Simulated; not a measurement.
Si, P4/mmm layer, relaxed and computed with two functionals (plane waves, PAW).

```csv
functional,a (Å)
PBE,?
r²SCAN+D4,5.405
```

Question: What belongs in the gaps?

Answer: 
- PBE, a (Å): 5.439

All cells were relaxed under the symmetry of their starts (and spin orders); stability against distortions was not tested throughout. Constructed layers (a layer type filled with these elements): Si, P4/mmm layer; Si, P4/mmm layer.

Potentials: the later of the program's two PAW sets.

The program is a plane-wave DFT code.
